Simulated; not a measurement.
Question: HgI in space group I4/mmm (No. 139; Hg on 4e, I on 4e) is relaxed with the unnamed program at the r²SCAN level (PAW). What lattice parameters of the conventional cell result?

Answer: a = 5.061 Å, c = 11.770 Å.

Question: Give the free coordinates with the occupied sites.

Answer: In one choice of origin and axes:

| atom | site | symmetry | x | y | z |
|---|---|---|---|---|---|
| Hg | 4e | 4mm | 0.0000 | 0.0000 | 0.1111 |
| I | 4e | 4mm | 0.0000 | 0.0000 | 0.3447 |

Question: Is it a metal or does it have a gap at this level?

Answer: A gap of 2.05 eV, indirect.

The workflow started from a Materials Project entry (that database holds measured and hypothetical structures alike); the Crystallography Open Database files this formula in space group No. 139, but the cells were not matched. Whether it is the stable phase at ambient conditions was not checked. Symmetry was held in the r²SCAN relaxation; whether a distortion lowers the energy is not shown. A crystal of weakly bound molecules computed without a dispersion correction: the cell and the soft elastic constants depend strongly on that. Spin–orbit coupling is left out wherever it is not named.

Potentials: the later of the program's two PAW sets.
